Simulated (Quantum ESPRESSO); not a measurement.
# PSiF3O3: one run as intended and one with a planted mistake

Computed values, not a measurement. The program is pw.x of Quantum ESPRESSO 7.5 (plane-wave density functional theory). The cell is made up: 8 atoms on a quartz lattice with one site empty, with randomly drawn elements, strain and displacements, not relaxed. PseudoDojo standard norm-conserving files (v0.5 for PBE, v0.4.1 for LDA and PBEsol) set the functional; there is no spin polarisation, spin-orbit coupling or dispersion term, and the masses in the input are unused placeholders.

Intended input:

```
&control calculation='scf', pseudo_dir='./dojo.nc.sr.pbe.v0_5.standard.upf', outdir='./o', disk_io='medium', tprnfor=.true., tstress=.true. /
&system ibrav=0, nat=8, ntyp=4, nbnd=30, ecutwfc=84.00895049, nosym=.true., tot_charge=0,
 occupations='smearing', smearing='fd', degauss=0.0018374661
/
&electrons conv_thr=7.350e-09, electron_maxstep=60, /
ATOMIC_SPECIES
F 1.0 F.upf
O 1.0 O.upf
P 1.0 P.upf
Si 1.0 Si.upf
CELL_PARAMETERS angstrom
5.0093 -0.0451 -0.0643
-2.5437 4.3331 0.0456
-0.0709 0.0171 5.6745
ATOMIC_POSITIONS angstrom
P 2.4067 0.0043 3.6628
Si -1.2155 1.9904 1.899
F 1.2924 1.2891 4.4731
O 3.2388 0.6247 2.5656
F 2.8325 2.4702 0.6252
F 0.2391 1.8105 1.1826
O -1.0998 3.1451 3.0929
O 0.6981 3.6682 4.975
K_POINTS automatic
5 5 4 1 1 1
```

The log is shortened where brackets say so; the opening notice, blank lines, dates and the lines on written files are dropped, and the path of the files is cut. It prints rydbergs, bohrs and kilobars, and counts compression as positive stress. Where no state is partly filled, the Fermi energy that it prints is only some level between the filled and the empty states on the mesh, and need not lie in the true gap.

Log of the intended run:

```
     Program PWSCF v.7.5
     Parallel version (MPI & OpenMP), running on       1 processor cores
     Number of MPI processes:                 1
     Threads/MPI process:                     1
     [start-up lines left out]
     bravais-lattice index     =            0
     lattice parameter (alat)  =       9.4674  a.u.
     unit-cell volume          =     826.6565 (a.u.)^3
     number of atoms/cell      =            8
     number of atomic types    =            4
     number of electrons       =        48.00
     number of Kohn-Sham states=           30
     kinetic-energy cutoff     =      84.0090  Ry
     charge density cutoff     =     336.0358  Ry
     scf convergence threshold =      7.3E-09
     mixing beta               =       0.7000
     number of iterations used =            8  plain     mixing
     Exchange-correlation= PBE
                           (   1   4   3   4   0   0   0)
     [axes and pseudopotential details left out]
   Cartesian axes
     site n.     atom                  positions (alat units)
         1        P      tau(   1) = (   0.4803873   0.0008583   0.7311101  )
         2        Si     tau(   2) = (  -0.2426189   0.3972921   0.3790483  )
         3        F      tau(   3) = (   0.2579684   0.2573097   0.8928494  )
         4        O      tau(   4) = (   0.6464779   0.1246927   0.5121044  )
         5        F      tau(   5) = (   0.5653788   0.4930622   0.1247925  )
         6        F      tau(   6) = (   0.0477254   0.3613833   0.2360519  )
         7        O      tau(   7) = (  -0.2195247   0.6277750   0.6173557  )
         8        O      tau(   8) = (   0.1393437   0.7321880   0.9930307  )
     number of k points=    50  Fermi-Dirac smearing, width (Ry)=  0.0018
                       cart. coord. in units 2pi/alat
        k(    1) = (   0.1030135   0.1749233   0.1111203), wk =   0.0400000
        k(    2) = (   0.1058412   0.1742601   0.3318782), wk =   0.0400000
     [further k points left out]
     Dense  grid:    86037 G-vectors     FFT dimensions: (  60,  60,  64)
     Estimated max dynamical RAM per process >     108.88 MB
     Initial potential from superposition of free atoms
     starting charge      47.9992, renormalised to      48.0000
     Starting wfcs are   32 randomized atomic wfcs
     total cpu time spent up to now is       10.4 secs
     per-process dynamical memory:    85.5 Mb
     Self-consistent Calculation
     iteration #  1     ecut=    84.01 Ry     beta= 0.70
     Davidson diagonalization with overlap
     ethr =  1.00E-02,  avg # of iterations =  3.0
     total cpu time spent up to now is       43.1 secs
     total energy              =    -268.98051444 Ry
     estimated scf accuracy    <       1.73814535 Ry
     iteration #  2     ecut=    84.01 Ry     beta= 0.70
     Davidson diagonalization with overlap
     ethr =  3.62E-03,  avg # of iterations =  3.0
     total cpu time spent up to now is       81.6 secs
     total energy              =    -268.88479359 Ry
     estimated scf accuracy    <       4.00133001 Ry
     [iterations 3 to 10 left out]
     iteration # 11     ecut=    84.01 Ry     beta= 0.70
     Davidson diagonalization with overlap
     ethr =  7.51E-10,  avg # of iterations =  2.6
     total cpu time spent up to now is      359.4 secs
     total energy              =    -269.78563534 Ry
     estimated scf accuracy    <       0.00000015 Ry
     iteration # 12     ecut=    84.01 Ry     beta= 0.70
     Davidson diagonalization with overlap
     ethr =  3.13E-10,  avg # of iterations =  2.0
     total cpu time spent up to now is      378.0 secs
     End of self-consistent calculation
     [lines on levels left out]
     the Fermi energy is     2.8003 ev
!    total energy              =    -269.78563535 Ry
     estimated scf accuracy    <          5.3E-09 Ry
     smearing contrib. (-TS)   =       0.00000000 Ry
     internal energy E=F+TS    =    -269.78563535 Ry
     The total energy is F=E-TS. E is the sum of the following terms:
     one-electron contribution =    -153.05133053 Ry
     hartree contribution      =      99.60413506 Ry
     xc contribution           =     -65.44732239 Ry
     ewald contribution        =    -150.89111748 Ry
     convergence has been achieved in  12 iterations
     Forces acting on atoms (cartesian axes, Ry/au):
     atom    1 type  3   force =    -0.01943102   -0.14939282    0.36376758
     atom    2 type  4   force =     0.04905703    0.10970928   -0.11178740
     atom    3 type  1   force =     0.08716569   -0.12193993   -0.12083012
     atom    4 type  2   force =     0.00744696    0.01078122   -0.05729867
     atom    5 type  1   force =     0.04479578   -0.02948799    0.07775734
     atom    6 type  1   force =    -0.06808154   -0.01715458    0.06072563
     atom    7 type  2   force =     0.02462881    0.06254522   -0.01041963
     atom    8 type  2   force =    -0.12558171    0.13493961   -0.20191474
     Total force =     0.565154     Total SCF correction =     0.000195
     Computing stress (Cartesian axis) and pressure
          total   stress  (Ry/bohr**3)                   (kbar)     P=     -100.89
  -0.00064529   0.00042673  -0.00030246          -94.92       62.77      -44.49
   0.00042673  -0.00051397  -0.00017963           62.77      -75.61      -26.42
  -0.00030246  -0.00017963  -0.00089828          -44.49      -26.42     -132.14
     init_run     :     10.09s CPU     10.28s WALL (       1 calls)
     electrons    :    364.18s CPU    367.66s WALL (       1 calls)
     forces       :      3.86s CPU      3.92s WALL (       1 calls)
     stress       :     15.07s CPU     15.16s WALL (       1 calls)
     [timing details left out]
     PWSCF        :   6m33.38s CPU   6m37.37s WALL
     JOB DONE.
```

A second run has one planted mistake: the k-point mesh is too coarse. The input lines that differ, file-writing options aside:

```
- 5 5 4 1 1 1
+ 2 2 2 1 1 1
```

Its log:

```
     Program PWSCF v.7.5
     Parallel version (MPI & OpenMP), running on       1 processor cores
     Number of MPI processes:                 1
     Threads/MPI process:                     1
     [start-up lines left out]
     bravais-lattice index     =            0
     lattice parameter (alat)  =       9.4674  a.u.
     unit-cell volume          =     826.6565 (a.u.)^3
     number of atoms/cell      =            8
     number of atomic types    =            4
     number of electrons       =        48.00
     number of Kohn-Sham states=           30
     kinetic-energy cutoff     =      84.0090  Ry
     charge density cutoff     =     336.0358  Ry
     scf convergence threshold =      7.3E-09
     mixing beta               =       0.7000
     number of iterations used =            8  plain     mixing
     Exchange-correlation= PBE
                           (   1   4   3   4   0   0   0)
     [axes and pseudopotential details left out]
   Cartesian axes
     site n.     atom                  positions (alat units)
         1        P      tau(   1) = (   0.4803873   0.0008583   0.7311101  )
         2        Si     tau(   2) = (  -0.2426189   0.3972921   0.3790483  )
         3        F      tau(   3) = (   0.2579684   0.2573097   0.8928494  )
         4        O      tau(   4) = (   0.6464779   0.1246927   0.5121044  )
         5        F      tau(   5) = (   0.5653788   0.4930622   0.1247925  )
         6        F      tau(   6) = (   0.0477254   0.3613833   0.2360519  )
         7        O      tau(   7) = (  -0.2195247   0.6277750   0.6173557  )
         8        O      tau(   8) = (   0.1393437   0.7321880   0.9930307  )
     number of k points=     4  Fermi-Dirac smearing, width (Ry)=  0.0018
                       cart. coord. in units 2pi/alat
        k(    1) = (   0.2568269   0.4374740   0.2226112), wk =   0.5000000
        k(    2) = (   0.2511715   0.4388004  -0.2189046), wk =   0.5000000
     [further k points left out]
     Dense  grid:    86037 G-vectors     FFT dimensions: (  60,  60,  64)
     Estimated max dynamical RAM per process >     108.88 MB
     Initial potential from superposition of free atoms
     starting charge      47.9992, renormalised to      48.0000
     Starting wfcs are   32 randomized atomic wfcs
     total cpu time spent up to now is        2.6 secs
     per-process dynamical memory:    83.4 Mb
     Self-consistent Calculation
     iteration #  1     ecut=    84.01 Ry     beta= 0.70
     Davidson diagonalization with overlap
     ethr =  1.00E-02,  avg # of iterations =  3.0
     total cpu time spent up to now is        4.5 secs
     total energy              =    -268.98131237 Ry
     estimated scf accuracy    <       1.73717549 Ry
     iteration #  2     ecut=    84.01 Ry     beta= 0.70
     Davidson diagonalization with overlap
     ethr =  3.62E-03,  avg # of iterations =  3.0
     total cpu time spent up to now is        6.2 secs
     total energy              =    -268.90604298 Ry
     estimated scf accuracy    <       3.93469275 Ry
     [iterations 3 to 10 left out]
     iteration # 11     ecut=    84.01 Ry     beta= 0.70
     Davidson diagonalization with overlap
     ethr =  6.83E-10,  avg # of iterations =  3.0
     total cpu time spent up to now is       20.1 secs
     total energy              =    -269.78634117 Ry
     estimated scf accuracy    <       0.00000016 Ry
     iteration # 12     ecut=    84.01 Ry     beta= 0.70
     Davidson diagonalization with overlap
     ethr =  3.25E-10,  avg # of iterations =  2.0
     total cpu time spent up to now is       21.9 secs
     End of self-consistent calculation
     [lines on levels left out]
     the Fermi energy is     2.7342 ev
!    total energy              =    -269.78634119 Ry
     estimated scf accuracy    <          4.7E-09 Ry
     smearing contrib. (-TS)   =       0.00000000 Ry
     internal energy E=F+TS    =    -269.78634119 Ry
     The total energy is F=E-TS. E is the sum of the following terms:
     one-electron contribution =    -153.04926809 Ry
     hartree contribution      =      99.60030086 Ry
     xc contribution           =     -65.44625647 Ry
     ewald contribution        =    -150.89111748 Ry
     convergence has been achieved in  12 iterations
     Forces acting on atoms (cartesian axes, Ry/au):
     atom    1 type  3   force =    -0.01981378   -0.14957970    0.36284432
     atom    2 type  4   force =     0.04916492    0.10925782   -0.11167572
     atom    3 type  1   force =     0.08682471   -0.11988981   -0.12004008
     atom    4 type  2   force =     0.00823019    0.01044016   -0.05784572
     atom    5 type  1   force =     0.04469240   -0.02950642    0.07767486
     atom    6 type  1   force =    -0.06800353   -0.01714885    0.06062033
     atom    7 type  2   force =     0.02458073    0.06311487   -0.00978386
     atom    8 type  2   force =    -0.12567564    0.13331192   -0.20179414
     Total force =     0.563523     Total SCF correction =     0.000192
     Computing stress (Cartesian axis) and pressure
          total   stress  (Ry/bohr**3)                   (kbar)     P=     -100.91
  -0.00064471   0.00042230  -0.00030565          -94.84       62.12      -44.96
   0.00042230  -0.00051805  -0.00017889           62.12      -76.21      -26.32
  -0.00030565  -0.00017889  -0.00089511          -44.96      -26.32     -131.68
     init_run     :      2.34s CPU      2.47s WALL (       1 calls)
     electrons    :     19.16s CPU     19.36s WALL (       1 calls)
     forces       :      0.59s CPU      0.60s WALL (       1 calls)
     stress       :      1.84s CPU      1.90s WALL (       1 calls)
     [timing details left out]
     PWSCF        :     24.07s CPU     24.52s WALL
     JOB DONE.
```

|  | intended run | run with the mistake |
| --- | --- | --- |
| free energy (eV) | -3670.621 | -3670.630 |
| smearing term -TS (eV) | 0.0000 | 0.0000 |
| pressure (GPa) | -10.09 | -10.09 |
| largest force component (eV/Å) | 9.353 | 9.329 |
| largest change of a force component (eV/Å) |  | 0.053 |
| iterations | 12 | 12 |

For scale, a rerun of the intended cell at a cutoff of 1437 eV and k mesh 7 x 7 x 6 moved values by no more than 0.003 eV in energy, 0.02 GPa in stress and 0.002 eV/Å in force.